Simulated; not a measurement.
SnSe (space group Cmcm)

```yaml
crystal:
  lattice:
    - [2.12337, -5.89486, 0.00000]
    - [2.12337, 5.89486, 0.00000]
    - [0.00000, 0.00000, 4.22666]
  atoms:
    - { symbol: Sn, position: [0.12531, 0.87469, 0.75000] }
    - { symbol: Sn, position: [0.87469, 0.12531, 0.25000] }
    - { symbol: Se, position: [0.35456, 0.64544, 0.75000] }
    - { symbol: Se, position: [0.64544, 0.35456, 0.25000] }
```

The volume is varied about the relaxed value V₀ at fixed cell shape. The atoms relax within the cell's symmetry.

All values below come from r2SCAN+rVV10 (plane waves to 500 eV, PAW, scalar-relativistic). k mesh 8×8×8 (Γ-centred), Fermi-Dirac smearing 0.05 eV. Compression counts positive. SnSe was relaxed with its symmetry unable to fall. This is one of several known forms of SnSe; the measured ambient cells at hand have space group No. 62.

At one point of the scan the stress tensor (GPa) is:

```
  -2.40     0.00     0.00
   0.00    -1.11     0.00
   0.00     0.00    -2.25
```

Q: Which point is it?
A. V/V₀ = 1.015
B. V/V₀ = 1.045
C. V/V₀ = 1.030
D. V/V₀ = 1.060

A: D, V/V₀ = 1.060

(A scan under strain: stresses follow from slopes of the energy per volume, elastic moduli from its curvatures.)
